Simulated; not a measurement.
### Question
CoPtO$_{2}$ in space group R-3m (No. 166; Co on 3b, Pt on 3a, O on 6c) is relaxed with the unnamed program at the PBE level (PAW). What lattice parameters of the conventional cell result?

### Answer
a = 2.854 Å, c = 17.902 Å.

### Question
Give the free coordinates with the occupied sites.

### Answer
In one choice of origin and axes:

| atom | site | symmetry | x | y | z |
|---|---|---|---|---|---|
| Co | 3b | -3m | 0.0000 | 0.0000 | 0.5000 |
| Pt | 3a | -3m | 0.0000 | 0.0000 | 0.0000 |
| O | 6c | 3m | 0.0000 | 0.0000 | 0.1123 |

### Question
Is it a metal or does it have a gap at this level?

### Answer
No gap at this level.

The cell was relaxed with PBE under the symmetry of its start. The run is not spin-polarised. No Hubbard U is applied. Without spin polarisation and U, an open-shell compound can come out a false metal. Spin–orbit coupling is left out wherever it is not named.

Potentials: the earlier of the program's two PAW sets.
